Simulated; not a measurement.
ZrPbO$_{3}$:
```yaml
crystal:
  lattice:
    - [4.10848, 0.00000, 0.00000]
    - [0.00000, 4.10848, 0.00000]
    - [0.00000, 0.00000, 4.10848]
  atoms:
    - { symbol: Zr, position: [0.00000, 0.00000, 0.00000] }
    - { symbol: Pb, position: [0.50000, 0.50000, 0.50000] }
    - { symbol: O, position: [0.50000, 0.00000, 0.00000] }
    - { symbol: O, position: [0.00000, 0.50000, 0.00000] }
    - { symbol: O, position: [0.00000, 0.00000, 0.50000] }
```

This is the LDA-relaxed structure.

Task: All from the unnamed program at the LDA level (PAW), unless another level is named. Give the electronic dielectric constant ε∞ (DFPT).

Result: 6.94.

Task: Predict the Born charges (a third of the trace).

Result: Zr +5.91, Pb +3.92, O -3.28 e.

Space group Pm-3m (cubic perovskite). The first step of the workflow began from a Materials Project structure, measured or hypothetical; the Crystallography Open Database copy checked does not list it. COD files the formula under space group No. 38, 55, so this cell is another polymorph or a model. Its standing as an ambient phase is unchecked. Symmetry was held in the LDA relaxation. At this level the phase is dynamically unstable (imaginary phonons). No spin polarisation was allowed. Spin–orbit coupling is left out wherever it is not named.

Potentials: the later of the program's two PAW sets.
